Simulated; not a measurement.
In HSE06 (plane waves, PAW), HfO2 in the tetragonal phase (P4_2/nmc; Hf on 2a, O on 4d) relaxes to a = 3.577 Å, c = 5.185 Å.

It is gapped at this level: 6.33 eV (indirect). The valence maximum lies at Z and the conduction minimum at Γ. Gap from HSE06 with spin–orbit coupling: 6.34 eV (at the special points and the edges found without it).

The bulk modulus is 189 GPa. Bader charges are Hf +2.79, O -1.40 e.

This is a known high-temperature phase of the composition, computed here at zero pressure and temperature. Symmetry was held in the HSE06 relaxation; whether a distortion lowers the energy is not shown. No spin polarisation was allowed. The hybrid was solved on a coarse mesh, the path and, where they were found, the r²SCAN edge points; its band edges are the extreme levels among these. Scalar-relativistic: spin–orbit coupling is off unless named, which matters more the heavier the elements.

Potentials: the earlier of the program's two PAW sets. The files were generated under PBE; for other functionals the program regenerates the frozen cores, and for LDA and PBEsol the local potential too.
